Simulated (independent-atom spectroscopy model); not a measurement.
Calculated: refractive index n = 1 − δ + i β from Henke atomic scattering factors, independent atoms; the tables cover 30 eV to 30 keV.

The intended calculation: Th₃Sn₁₃Ru₄, density 8.457 g/cm³, photon energy 524.9 eV.

Question: The run returned δ = 9.645e-05 and β = 2.052e-04. What was wrong with the input?

Answer: The density was typed ten times too small, and δ and β scale with it. The sound input gives δ = 9.645e-04 and β = 2.052e-03. The typed input was:

```yaml
formula: Th3Sn13Ru4
density: 0.8457   # g/cm3
photon_energy: 524.9   # eV
```
